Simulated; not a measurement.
A run. Input:

Input:
```yaml
crystal:
  lattice:
    - [0.0, 3.1004776071, 3.1004776071]
    - [3.1004776071, 0.0, 3.1004776071]
    - [3.1004776071, 3.1004776071, 0.0]
  atoms:
    - { symbol: Lu, position: [0.5, 0.5, 0.5] }
    - { symbol: Bi, position: [0.0, 0.0, 0.0] }
kpoints:
  mp_grid: { grid: [11, 11, 11] }
hamiltonian:
  xc: r2scan
  pseudopotentials: { kind: paw }
scf:
  occupations: { method: gaussian, width: 0.1 }
relax:
  f_tol: 0.01
  max_steps: 60
  cell: { stress_tol: 0.008 }
output: { eigenvalues: true }
```

Output (shortened):

```
Pseudopotential: Lu, paw, valence charge 25
Pseudopotential: Bi, paw, valence charge 15
Functional definition: r2SCAN
Crystal: 2 atoms, lattice volume = 59.610 Å³
Basis set: ecut = 500 eV, 1459 PW (Γ), exchange–correlation on 128×128×128 points (64 copies of the dense FFT grid, shifted against one another)
Bands: 24, of which v1, the nominal top of the filled ones, is band 20 counted from 1 (19 counted from 0)
Symmetry: 48 space group operations
Space group: Fm-3m (ITA 225), of the structure as read, at distance tolerance 3.9e-5 Å
k-points: 56 of 1331
SCF iter   1: F=—  HF=-27156.603208 eV  |F-HF|=—  |Δ(HF+E_count)|=         —  Δρ=6.46e-3  dr2=2.14e-2  dr2_τ=1.23e-2  ethr=1.77e-3  ⟨swp⟩=5.6  Hψ=6017  notcnv=0
preconditioner: auto → none
SCF iter   2: F=—  HF=-27156.608040 eV  |F-HF|=—  |Δ(HF+E_count)|=   4.83e-3  Δρ=4.64e-3  dr2=8.44e-3  dr2_τ=2.06e-3  ethr=5.34e-5  ⟨swp⟩=2.9  Hψ=3648  notcnv=0  defer=1
SCF iter   3: F=—  HF=-27156.603851 eV  |F-HF|=—  |Δ(HF+E_count)|=   4.19e-3  Δρ=1.97e-3  dr2=9.69e-4  dr2_τ=1.85e-4  ethr=2.11e-5  ⟨swp⟩=2.0  Hψ=2525  notcnv=0  defer=1
SCF iter   4: F=—  HF=-27156.604186 eV  |F-HF|=—  |Δ(HF+E_count)|=   3.36e-4  Δρ=8.96e-4  dr2=1.90e-4  dr2_τ=1.92e-5  ethr=2.42e-6  ⟨swp⟩=2.0  Hψ=2767  notcnv=0  defer=1
SCF iter   5: F=—  HF=-27156.604327 eV  |F-HF|=—  |Δ(HF+E_count)|=   1.40e-4  Δρ=1.40e-4  dr2=4.21e-6  dr2_τ=4.57e-7  ethr=4.76e-7  ⟨swp⟩=2.0  Hψ=1952  notcnv=0  defer=1
SCF iter   6: F=—  HF=-27156.604334 eV  |F-HF|=—  |Δ(HF+E_count)|=   7.24e-6  Δρ=2.30e-5  dr2=1.88e-7  dr2_τ=1.70e-8  ethr=1.05e-8  ⟨swp⟩=2.0  Hψ=2443  notcnv=0  defer=1
SCF iter   7: F=-27156.604334 eV  HF=-27156.604334 eV  |F-HF|=1.03e-8  |Δ(HF+E_count)|=   1.09e-7  Δρ=4.00e-6  dr2=6.61e-9  dr2_τ=2.64e-10  ethr=2.50e-10  ⟨swp⟩=8.1  Hψ=8263  notcnv=0
SCF 1 converged in 7 iterations: F = -27156.604334 eV  dr2 = 6.61e-9
relax step   1: F+E_penalty+E_count = -27156.60433386 eV  Δ(F+E_penalty+E_count) = +0.000e0 eV  max|allowed force component| = 0.0 eV/Å  Δτ_max = 0.0000 Å  P = -0.003 GPa  Ω = 59.610 Å³  (7 SCF iters, dr2 threshold 1.00e-7 eV, accepted)
Crystal: 2 atoms, lattice volume = 59.610 Å³
iter 1 solved again at ethr=3.37e-8 eV; its pass at ethr=3.10e-3 eV (dr2=1.35e-5 eV) is discarded
SCF iter   1: F=—  HF=-27156.604330 eV  |F-HF|=—  |Δ(HF+E_count)|=         —  Δρ=4.17e-6  dr2=7.10e-9  dr2_τ=2.38e-10  ethr=3.37e-8  ⟨swp⟩=4.1  Hψ=11312  notcnv=0
preconditioner: auto → none
SCF iter   2: F=—  HF=-27156.604334 eV  |F-HF|=—  |Δ(HF+E_count)|=   4.36e-6  Δρ=2.32e-6  dr2=1.11e-9  dr2_τ=2.47e-10  ethr=1.77e-11  ⟨swp⟩=3.3  Hψ=3605  notcnv=0
SCF iter   3: F=—  HF=-27156.604334 eV  |F-HF|=—  |Δ(HF+E_count)|=  5.93e-10  Δρ=9.42e-7  dr2=1.81e-10  dr2_τ=3.23e-11  ethr=2.77e-12  ⟨swp⟩=2.0  Hψ=2464  notcnv=0
SCF iter   4: F=—  HF=-27156.604334 eV  |F-HF|=—  |Δ(HF+E_count)|=  1.06e-10  Δρ=4.74e-7  dr2=4.58e-11  dr2_τ=3.90e-12  ethr=4.54e-13 (applied; sched 1.00e-12)  ⟨swp⟩=2.0  Hψ=2466  notcnv=0
SCF iter   5: F=—  HF=-27156.604334 eV  |F-HF|=—  |Δ(HF+E_count)|=  6.18e-11  Δρ=5.30e-8  dr2=1.34e-12  dr2_τ=2.87e-14  ethr=1.15e-13 (applied; sched 1.00e-12)  ⟨swp⟩=2.0  Hψ=2386  notcnv=0
SCF iter   6: F=-27156.604334 eV  HF=-27156.604334 eV  |F-HF|=7.28e-12  |Δ(HF+E_count)|=  1.09e-11  Δρ=1.92e-8  dr2=1.17e-13  dr2_τ=8.63e-15  ethr=1.00e-12  ⟨swp⟩=6.2  Hψ=6997  notcnv=0
SCF 2 converged in 6 iterations: F = -27156.604334 eV  dr2 = 1.17e-13
relax step   2: F+E_penalty+E_count = -27156.60433387 eV  Δ(F+E_penalty+E_count) = -9.266e-9 eV  max|allowed force component| = 0.0 eV/Å  Δτ_max = 0.0000 Å  P = -0.002 GPa  Ω = 59.610 Å³  stress off target by 2.29e-3 GPa  SCF on the basis re-selected at this …
basis re-selected at this cell: Δ(F+E_penalty+E_count) = -9.266e-9 eV, ΔP = +0.000 GPa vs the last step
the relaxation is at rest under the 48 symmetry operations that the run kept from its start: a minimum is not shown …
SCF converged after 6 iterations
Free energy (F): -27156.604334 eV
Harris-Foulkes:  -27156.604334 eV  (|F-HF|=7.28e-12)
Internal energy: -27156.602312 eV  (E = F + TS)
E sigma→0 (E₀):  -27156.603323 eV
Entropy (-TS):   -0.002022 eV (-1.011 meV/atom)
Fermi energy:    12.889988 eV
--- Per-component energies (eV) ---
  E_band       = -126.630557
  E_kinetic    = 721.763987
  E_local      = -8590.742039  (includes V_loc(G=0)·N_el)
  E_nonlocal   = 1128.278780
  E_hartree    = 3483.993625
  E_xc         = -354.741490
  E_vxc        = -447.618491  (∫ρ·V_xc dr)
  E_paw        = -18072.861341  (= ΣΔE_a)
  E_vpaw       = 67.150189  (= ΣTr[D̂ρ^β])
  E_aug_tail   = -0.000276  (compensation charges beyond the density's cutoff)
  E_vtau       = 26.550033  (kinetic-family band-sum trace: ∫τ·v_τ [+ j·A + Jᵃ·Aᵃ] dr)
  E_ewald      = -5473.846628
  E_core_change = 1.553070  (= ΣΔE_core)
  E_smearing   = -0.002022  (= −TS)
  E_closure    =  0.000000  (closes the sum)
  Σ components = -27156.604334   (vs F -27156.604334, Δ=0.00e0)
  [band-id]    e_kinetic+e_local+e_nonlocal+2·e_hartree+e_vxc+e_vpaw+e_augmentation_tail+e_vtau = -126.630568   (vs E_band -126.630557, Δ=-1.05e-5)
--- Forces (eV/Å), atoms counted from 1 ---
  atom   1  Lu     0.00000000     0.00000000     0.00000000
  atom   2  Bi     0.00000000     0.00000000     0.00000000
  max |Σ_I F_I| component: 0.0 eV/Å
--- Stress (GPa, compression-positive) ---
       -0.002287       0.000000       0.000000
        0.000000      -0.002287       0.000000
        0.000000       0.000000      -0.002287
  P = ⅓ Tr σ = -0.0023 GPa (-0.023 kbar)
--- Band table (eV; the first three rows and the last of 56) ---
  k-point 0: bands = ["-45.9706", "-15.9760", "-15.9760", "-15.9760", "-10.0954", "-10.0954", "-10.0289", "-10.0289", "-10.0289", "0.5699", "6.8902", "6.8902", "6.8902", "6.9054", "6.9276", "6.9276", "6.9276", "13.5013", "13.5013", "13.5013", "14.1059", …
  k-point 1: bands = ["-45.9705", "-15.9801", "-15.9775", "-15.9775", "-10.0925", "-10.0925", "-10.0281", "-10.0277", "-10.0277", "0.6524", "6.8898", "6.8925", "6.8925", "6.9062", "6.9265", "6.9265", "6.9277", "12.3205", "12.8967", "12.8967", "14.2796", …
  k-point 2: bands = ["-45.9703", "-15.9911", "-15.9814", "-15.9814", "-10.0845", "-10.0845", "-10.0262", "-10.0246", "-10.0246", "0.8877", "6.8896", "6.8991", "6.8991", "6.9083", "6.9237", "6.9237", "6.9279", "10.7964", "12.1017", "12.1017", "14.4306", …
  k-point 55: bands = ["-45.9695", "-16.0062", "-16.0053", "-16.0001", "-10.0924", "-10.0650", "-10.0217", "-10.0170", "-10.0039", "1.9273", "6.9042", "6.9104", "6.9113", "6.9168", "6.9180", "6.9195", "6.9320", "9.4913", "9.6768", "10.2905", "14.8022", …
--- Relaxed structure (1 steps of the walk, 1 accepted, 1 SCFs on fresh bases) ---
  F+E_penalty+E_count = -27156.60433387 eV   max|allowed force component| = 0.0 eV/Å   (the final SCF, on the basis selected at the relaxed cell)
  cell:  # Å, volume = 59.6095 Å³
    - [0.0, 3.1004776071, 3.1004776071]
    - [3.1004776071, 0.0, 3.1004776071]
    - [3.1004776071, 3.1004776071, 0.0]
  atoms:
    - { symbol: Lu, position: [0.49999999999999994, 0.49999999999999994, 0.49999999999999994] }
    - { symbol: Bi, position: [0.0, 0.0, 0.0] }
```

Cost: about 15 core-seconds (a rough figure) on shared cores.

The first step of the workflow began from a Materials Project structure, measured or hypothetical; the Crystallography Open Database copy checked does not list it. The structure is of the rock-salt type, with Lu and Bi each on their own site. Whether it is the stable phase at ambient conditions was not checked. The cell was relaxed with r²SCAN under the symmetry of its start; whether a distortion lowers the energy is not shown. Scalar-relativistic: spin–orbit coupling is off unless named, which matters more the heavier the elements.

Potentials: the later of the program's two PAW sets.

The program is a plane-wave DFT code.
